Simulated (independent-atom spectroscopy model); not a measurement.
Simulated: angle-resolved photoelectron peak ratio of a uniform film on a substrate, with effective attenuation lengths from TPP-2M inelastic mean free paths (nominal band gaps) corrected for elastic scattering by the single-scattering albedo, Dirac-Hartree-Slater cross sections, magic-angle geometry in the dipole approximation. Angles are from the surface normal. Film Cu (8 g/cm³) on Al₂O₃ (3.95 g/cm³), photon energy 1486.7 eV, peaks Cu 2p3/2 (film) and O 1s (substrate).

Attenuation lengths: 0.793 nm for the film peak in the film, 1.24 nm for the substrate peak in the film and 2.06 nm in the substrate.

Question: The model is R = R∞·[1 − exp(−d/(L_f cos θ))]/exp(−d/(L_s cos θ)), with L_f and L_s the lengths of the film and substrate peaks in the film, and R∞ = 2.386 the ratio of the two bulk signals. How thick is the film?

```
emission angle (°)  film/substrate ratio
                 0                  17.2
                10                  17.8
                20                  19.7
                30                  23.9
                40                  32.7
                45                  41.0
                50                  54.7
                55                  80.2
```

Answer: d = 2.5 nm. At normal emission 1 − exp(−d/L_f) = 0.957 and exp(−d/L_s) = 0.133, which gives R ≈ 17.2.
